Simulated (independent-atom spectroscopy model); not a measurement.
# Angle-resolved photoemission from 1 nm Pt on Si

Simulated: angle-resolved photoelectron peak ratio of a uniform film on a substrate, with effective attenuation lengths from TPP-2M inelastic mean free paths (nominal band gaps) corrected for elastic scattering by the single-scattering albedo, Dirac-Hartree-Slater cross sections, magic-angle geometry in the dipole approximation. Angles are from the surface normal. Film Pt (19.15 g/cm³) on Si (2.33 g/cm³), photon energy 1486.7 eV, peaks Pt 4d5/2 (film) and Si 2s (substrate).

Attenuation lengths: 1.08 nm for the film peak in the film, 1.19 nm for the substrate peak in the film and 2.75 nm in the substrate.

The ratio is R = R∞·[1 − exp(−d/(L_f cos θ))]/exp(−d/(L_s cos θ)), with L_f and L_s the first two lengths and R∞ = 5.496 the ratio of the bulk signals, which holds the third.

```csv
emission angle (°),film/substrate ratio
0,7.70
10,7.88
20,8.44
30,9.54
40,11.6
45,13.2
50,15.5
55,19.1
```
